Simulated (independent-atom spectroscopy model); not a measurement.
# X-ray reflectivity of VO₂ / V / Sn / AlN / GaAs

Simulated: specular X-ray reflectivity by Parratt recursion with Névot-Croce roughness and Henke factors; no beam divergence or background; θ is the grazing angle of incidence, not 2θ. Photon energy 6930.3 eV; layers from the top.

```
layer  density (g/cm³)  thickness (nm)  roughness of its top (nm)
  VO₂             4.54            47.7                       0.52
    V             5.51            8.73                       0.77
   Sn             6.91            2.75                       0.72
  AlN             3.03            2.39                       0.14
 GaAs             5.32       substrate                       0.42
```

(θ (°), log₁₀ R): (0.070, -0.01), (0.090, -0.02), (0.110, -0.02), (0.130, -0.03), (0.150, -0.03), (0.170, -0.04), (0.190, -0.04), (0.210, -0.05), (0.230, -0.06), (0.250, -0.07), (0.270, -0.08), (0.290, -0.10), (0.310, -0.13), (0.330, -0.19), (0.350, -0.38), (0.370, -0.61), (0.390, -1.00), (0.410, -0.92), (0.430, -1.20), (0.450, -1.49), (0.470, -1.23), (0.490, -1.58), (0.510, -1.84), (0.530, -1.56), (0.550, -1.82), (0.570, -2.13), (0.590, -1.80), (0.610, -1.96), (0.630, -2.62), (0.650, -2.06), (0.670, -1.90), (0.690, -2.41), (0.710, -2.98), (0.730, -2.09), (0.750, -2.05), (0.770, -2.72), (0.790, -3.08), (0.810, -2.24), (0.830, -2.25), (0.850, -2.99), (0.870, -3.20), (0.890, -2.44), (0.910, -2.48), (0.930, -3.32), (0.950, -3.25), (0.970, -2.60), (0.990, -2.68), (1.010, -3.62), (1.030, -3.32), (1.050, -2.70)

The reflectivity stays below one half from 0.35° on. Away from its ends the grid shows 10 minima deeper than 0.02 in log₁₀ R, and log₁₀ R is -2.7 at 1.05°.
